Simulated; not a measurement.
Cd:
```xyz
1
Lattice="1.6312 0.9417 2.3789 -1.6312 0.9417 2.3789 0.0000 -1.8835 2.3789" Properties=species:S:1:pos:R:3 pbc="T T T"
Cd     0.0000     0.0000     0.0000
```

Relaxed with r²SCAN. Special points in fractions of this cell's reciprocal vectors: Γ (0.000, 0.000, 0.000); T (0.500, 0.500, 0.500); H2 (0.729, 0.271, 0.500); H0 (0.500, -0.271, 0.271); L (0.500, 0.000, 0.000); S0 (0.386, -0.386, 0.000); S2 (0.614, 0.000, 0.386); F (0.500, 0.000, 0.500).

### Question
List the band energies nearest the Fermi level at these points for the unnamed program at the r²SCAN with spin–orbit coupling level (PAW).

### Answer
In eV from the Fermi level; about four levels below and three above (degenerate sets whole), none deeper than 8.9 eV; … stands for higher levels left out; points with the same levels are listed once.

| k | below | above |
|---|---|---|
| Γ | -8.90 -8.90 | 13.02 13.02 13.84 13.84 |
| T | -8.53 -8.53 -1.78 -1.78 | 0.23 0.23 10.96 10.96 |
| H2 | -8.61 -8.61 | 1.81 1.81 2.15 2.15 |
| L | -2.59 -2.59 -1.80 -1.80 | 12.56 12.56 … |
| S0 | -8.63 -8.63 | 0.40 0.40 0.88 0.88 |
| F | -8.42 -8.42 -0.88 -0.88 | 1.60 1.60 5.78 5.78 |

Space group R-3m (simple rhombohedral). The workflow started from a Materials Project entry (that database holds measured and hypothetical structures alike); the Crystallography Open Database copy checked does not list it. It is not the phase usual at ambient conditions (space group No. 194). The cell was relaxed with r²SCAN under the symmetry of its start. With r²SCAN without spin–orbit coupling, the lowest eigenvalue of its elastic tensor is slightly negative (-2.8 GPa), which hints at a mechanical instability; shear constants of metals are sensitive to k-mesh and smearing, and only one mesh was run.

Potentials: the later of the program's two PAW sets.
